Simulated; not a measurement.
An unnamed-code run. Input:

Unnamed-code input:
```yaml
crystal:
  lattice:
    - [2.9997912245, 0.0, 0.0]
    - [0.0, 2.9997912245, 0.0]
    - [0.0, 0.0, 3.0107019064]
  atoms:
    - { symbol: Al, position: [0.5, 0.5, 0.5] }
    - { symbol: Ru, position: [0.0, 0.0, 0.0] }
kpoints:
  mp_grid: { grid: [14, 14, 14] }
basis: { xc_grid: 2 }
hamiltonian:
  xc: pbe
  pseudopotentials: { kind: paw }
scf:
  occupations: { method: gaussian, width: 0.1 }
relax:
  f_tol: 0.01
  max_steps: 60
  cell: { stress_tol: 0.015 }
output: { eigenvalues: true }
```

Output (shortened):

```
Relaxation: its limit of steps is 60 (relax.max_steps)
Pseudopotentials: kind: paw
Pseudopotential: Al, paw, valence charge 3
Pseudopotential: Ru, paw, valence charge 16
Functional definition: PBE
Crystal: 2 atoms, lattice volume = 27.093 Å³
Basis set: ecut = 420 eV, 515 PW (Γ), exchange–correlation on 48×48×48 points (8 copies of the dense FFT grid, shifted against one another)
Bands: 14, of which v1, the nominal top of the filled ones, is band 10 counted from 1 (9 counted from 0)
Symmetry: 16 space group operations
Space group: P4/mmm (ITA 123), of the structure as read, at distance tolerance 3.0e-5 Å
k-points: 288 of 2744
Initial wavefunctions: pseudopotential atomic-orbital guess
Eigensolver: davidson
Functional: x = pbe(κ = 0.804, μ = 0.2195149727645171), c = pbe(β = 0.06672455060314922)
all-band conjugate gradients solve this SCF's bands
SCF 1 converged in 6 iterations: F = -6417.466667 eV  dr2 = 3.41e-9
relax step   1: F+E_penalty+E_count = -6417.46666652 eV  Δ(F+E_penalty+E_count) = +0.000e0 eV  max|allowed force component| = 0.0 eV/Å  Δτ_max = 0.0000 Å  P = +0.125 GPa  Ω = 27.093 Å³  (6 SCF iters, dr2 threshold 1.00e-7 eV, accepted)
density extrapolation: transplant  |δρ|_rms = 5.104e-2 e/Å³  SAD shift = 4.041e-3 e/Å³
Crystal: 2 atoms, lattice volume = 27.113 Å³
Initial density: handed on by an earlier stage of this run
Initial wavefunctions: those handed on with the density
SCF 2 converged in 6 iterations: F = -6417.466775 eV  dr2 = 6.77e-12
relax step   2: F+E_penalty+E_count = -6417.46677490 eV  Δ(F+E_penalty+E_count) = -1.084e-4 eV  max|allowed force component| = 0.0 eV/Å  Δτ_max = 0.0000 Å  P = -0.034 GPa  Ω = 27.113 Å³  energy of the carried Pulay correction = -8.965e-6 eV  (6 SCF iters, dr2 …
density extrapolation: transplant  |δρ|_rms = 5.101e-2 e/Å³  SAD shift = 6.702e-4 e/Å³
Crystal: 2 atoms, lattice volume = 27.109 Å³
SCF 3 converged in 6 iterations: F = -6417.466782 eV  dr2 = 2.05e-13
relax step   3: F+E_penalty+E_count = -6417.46678170 eV  Δ(F+E_penalty+E_count) = -6.803e-6 eV  max|allowed force component| = 0.0 eV/Å  Δτ_max = 0.0000 Å  P =  0.000 GPa  Ω = 27.109 Å³  energy of the carried Pulay correction = -7.051e-6 eV  (6 SCF iters, dr2 …
Crystal: 2 atoms, lattice volume = 27.109 Å³
Initial wavefunctions: pseudopotential atomic-orbital guess (no wavefunctions were taken with the density)
SCF 4 converged in 8 iterations: F = -6417.466786 eV  dr2 = 3.81e-18
relax step   4: F+E_penalty+E_count = -6417.46678564 eV  Δ(F+E_penalty+E_count) = -3.940e-6 eV  max|allowed force component| = 0.0 eV/Å  Δτ_max = 0.0000 Å  P = +0.000 GPa  Ω = 27.109 Å³  stress off target by 2.00e-4 GPa  SCF on the basis re-selected at this …
SCF converged after 8 iterations
Stability not checked: this state was not tested for a lower state beside it, because too few of the mixer's solves of this state at the end of the SCF gave a …
Free energy (F): -6417.466786 eV
Harris-Foulkes:  -6417.466786 eV  (|F-HF|=9.09e-13)
Internal energy: -6417.456950 eV  (E = F + TS)
E sigma→0 (E₀):  -6417.461868 eV
Entropy (-TS):   -0.009835 eV (-4.918 meV/atom)
Fermi energy:    15.873041 eV
--- Per-component energies (eV) ---
  E_band       = -123.911204
  E_kinetic    = 542.641823
  E_local      = -1809.975985  (includes V_loc(G=0)·N_el)
  E_nonlocal   = 354.556416
  E_hartree    = 643.050544
  E_xc         = -231.989015
  E_vxc        = -270.411598  (∫ρ·V_xc dr)
  E_paw        = -3929.170877  (= ΣΔE_a)
  E_vpaw       = -226.822779  (= ΣTr[D̂ρ^β])
  E_aug_tail   = -0.000169  (compensation charges beyond the density's cutoff)
  E_ewald      = -1986.569688
  E_smearing   = -0.009835  (= −TS)
  E_closure    =  0.000000  (closes the sum)
  Σ components = -6417.466786   (vs F -6417.466786, Δ=0.00e0)
--- Forces (eV/Å), atoms counted from 1 ---
  atom   1  Al     0.00000000     0.00000000     0.00000000
  atom   2  Ru     0.00000000     0.00000000     0.00000000
  max |Σ_I F_I| component: 0.0 eV/Å
--- Stress (GPa, compression-positive) ---
        0.000200       0.000000       0.000000
        0.000000       0.000200       0.000000
        0.000000       0.000000      -0.000061
  P = ⅓ Tr σ = 0.0001 GPa (0.001 kbar)
  The stress holds the Pulay correction. Without it, at fixed plane waves, as pw.x and ABINIT print it: P = -0.0665 GPa
  The stress includes an estimate of the error left by incomplete SCF convergence (largest component  0.0000 GPa; it does not cover the PAW one-centre terms).
--- Band table (eV; the first three rows and the last of 288) ---
  k-point 0: bands = ["-55.9143", "-25.8666", "-25.8666", "-25.8666", "6.2866", "12.3769", "12.3769", "16.0502", "16.0502", "16.0502", "21.8960", "21.8961", "21.8961", "26.7323"]
  k-point 1: bands = ["-55.9136", "-25.8766", "-25.8658", "-25.8658", "6.3834", "12.4099", "12.4108", "15.9292", "15.9292", "16.0621", "21.4133", "22.0911", "22.0911", "26.5176"]
  k-point 2: bands = ["-55.9115", "-25.9046", "-25.8635", "-25.8635", "6.6693", "12.4813", "12.5083", "15.6207", "15.6207", "16.0955", "20.3919", "22.6217", "22.6217", "25.9555"]
  k-point 287: bands = ["-55.8709", "-26.0196", "-26.0196", "-26.0196", "11.3159", "11.3159", "11.3159", "17.4730", "17.4730", "18.3804", "19.9759", "19.9759", "19.9759", "24.2938"]
  band table: 14 of 14 bands, residual norms ≤ 1.0e-3 eV
--- Relaxed structure (3 steps of the walk, 3 accepted, 1 SCFs on fresh bases) ---
  F+E_penalty+E_count = -6417.46678564 eV   max|allowed force component| = 0.0 eV/Å   (the final SCF, on the basis selected at the relaxed cell)
to start a new deck from the relaxed geometry:
  cell:  # Å, volume = 27.1090 Å³
    - [3.004028254320327, 0.0, 0.0]
    - [0.0, 3.004028254320327, 0.0]
    - [0.0, 0.0, 3.004033293220764]
  atoms:
    - { symbol: Al, position: [0.5000000000000001, 0.5000000000000001, 0.49999999999999994] }
    - { symbol: Ru, position: [0.0, 0.0, 1.6472184286297693e-83] }
```

Cost: roughly 29 core-seconds on shared cores.

The start is slightly tetragonal (P4/mmm). Relaxed with PBE under that symmetry, the cell becomes cubic to within the stress tolerance: space group Pm-3m (CsCl type). The run is not spin-polarised. Spin–orbit coupling is left out wherever it is not named.

Potentials: the later of the program's two PAW sets.

The unnamed code is a plane-wave DFT program.
